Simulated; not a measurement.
Here is the system:

Al$_{2}$ZnO$_{4}$:
```cif
data_Al4O8Zn2
_chemical_formula_sum 'Zn2 Al4 O8'
_space_group_name_H-M_alt 'P 1'
_space_group_IT_number 1
_cell_length_a 5.66083
_cell_length_b 5.66083
_cell_length_c 5.66083
_cell_angle_alpha 60.000
_cell_angle_beta 60.000
_cell_angle_gamma 60.000
loop_
_space_group_symop_operation_xyz
  'x, y, z'
loop_
_atom_site_label
_atom_site_type_symbol
_atom_site_fract_x
_atom_site_fract_y
_atom_site_fract_z
_atom_site_occupancy
Zn1 Zn 0.25000 0.25000 0.25000 1
Zn2 Zn 0.00000 0.00000 0.00000 1
Al1 Al 0.62500 0.62500 0.62500 1
Al2 Al 0.12500 0.62500 0.62500 1
Al3 Al 0.62500 0.62500 0.12500 1
Al4 Al 0.62500 0.12500 0.62500 1
O1 O 0.38873 0.38873 0.38873 1
O2 O 0.41618 0.86127 0.86127 1
O3 O 0.38873 0.38873 0.83382 1
O4 O 0.86127 0.41618 0.86127 1
O5 O 0.83382 0.38873 0.38873 1
O6 O 0.86127 0.86127 0.86127 1
O7 O 0.38873 0.83382 0.38873 1
O8 O 0.86127 0.86127 0.41618 1
```

This is the LDA-relaxed structure.

Task: All from DFT-LDA with PAW potentials, unless another level is named. Predict the vibrational entropy at 300 K.

Result: 13.0 J/(K·mol of atoms).

Task: What about the Hill bulk and shear moduli?

Result: 218 and 111 GPa.

Task: Give the highest zone-centre frequency (without LO–TO term).

Result: 773 cm^-1.

Task: What about the elastic constants (relaxed ions, GPa)?

Result: C11 = 314, C12 = 170, C44 = 147.

Space group Fd-3m (spinel). The cell was relaxed with LDA under the symmetry of its start; phonons on a q-mesh show no instability.

Potentials: the later of the program's two PAW sets.
